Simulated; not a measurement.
CuCl:
```xyz
2
Lattice="0.0000 2.6787 2.6787 2.6787 0.0000 2.6787 2.6787 2.6787 0.0000" Properties=species:S:1:pos:R:3 pbc="T T T"
Cu     0.0000     0.0000     0.0000
Cl     4.0181     4.0181     4.0181
```

Cartesian axes are those of the cell as given.

Give the high-frequency dielectric tensor and the Born effective charge tensors of the independent atoms from DFPT, r²SCAN (plane waves, PAW).


ε∞:
```
4.50  0.00  0.00
0.00  4.50  0.00
0.00  0.00  4.50
```
Z* of atom 1 (Cu), rows: field, columns: displacement, in e:
```
1.03  0.00  0.00
0.00  1.03  0.00
0.00  0.00  1.03
```
Z* of atom 2 (Cl), rows: field, columns: displacement, in e:
```
-1.03   0.00   0.00
 0.00  -1.03   0.00
 0.00   0.00  -1.03
```

Static charges for comparison (Bader): Cu1 +0.65, Cl2 -0.65 e. Born charges measure polarisation by displacement and can exceed these by far.

Space group F-43m (zinc blende). The cell was relaxed with r²SCAN under the symmetry of its start; phonons on a q-mesh show no instability. No spin polarisation was allowed.

Potentials: the later of the program's two PAW sets.
